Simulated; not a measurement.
ZrO2 (space group Pnma)

```xyz
12
Lattice="7.6461 0.0000 0.0000 0.0000 3.4246 0.0000 0.0000 0.0000 5.3940" Properties=species:S:1:pos:R:3 pbc="T T T"
Zr     6.3475     0.8561     0.7725
Zr     1.2986     2.5684     4.6215
Zr     5.1217     2.5684     3.4695
Zr     2.5245     0.8561     1.9245
O      0.8408     0.8561     0.5873
O      6.8053     2.5684     4.8068
O      2.9823     2.5684     3.2843
O      4.6638     0.8561     2.1097
O      2.7316     2.5684     0.7042
O      4.9145     0.8561     4.6898
O      1.0915     0.8561     3.4012
O      6.5547     2.5684     1.9928
```

This relaxed cell (volume V₀) is scaled evenly in all directions, its shape held. The atoms relax within the cell's symmetry.

All values below come from PBEsol (plane waves to 420 eV, PAW, scalar-relativistic). k mesh 4×8×5 (Γ-centred), Fermi-Dirac smearing 0.05 eV. E stands for the smeared free energy. Compression counts positive. With the shape held, the modulus is that of even scaling; a crystal free to change shape is softer. This structure of ZrO2 comes from the Materials Project and wasn't matched to a measured cell, so whether it has been observed is unchecked; the measured ambient cells at hand have space group No. 14 or 29 or 137 or 225. ZrO2 is run without spin polarisation. ZrO2 was relaxed with its symmetry unable to fall. The zero of ΔE is the relaxed starting cell.

```csv
V (Å³/atom),ΔE (meV/atom)
11.064,24.4
11.240,withheld
11.417,5.8
11.594,1.4
11.770,0.0
11.947,1.3
12.123,5.2
12.300,11.3
12.476,19.5
```

Q: Fit a third-order Birch-Murnaghan form (E₀, V₀, B₀, B₀′ free) to the given rows and predict ΔE at V = 11.240.

A: Least squares on the 8 given rows: ΔE = E₀ + (9V₀B₀/16)·y²·[2 + (B₀′ − 4)y], y = (V₀/V)^(2/3) − 1, with V₀ = 11.770 Å³/atom, B₀ = 164.5 GPa (160.2 GPa = 1 eV/Å³; the term in eV is multiplied by 1000), B₀′ = 4.56, E₀ = 0.01 meV/atom; root-mean-square residual 0.03 meV/atom. At 11.240 the fit gives 13.4 meV/atom; the calculation gives 13.4 meV/atom, the same to the digits shown. For the pressure the fit gives 8.4 GPa against the computed 8.4 GPa.

(A scan under strain: stresses follow from slopes of the energy per volume, elastic moduli from its curvatures.)
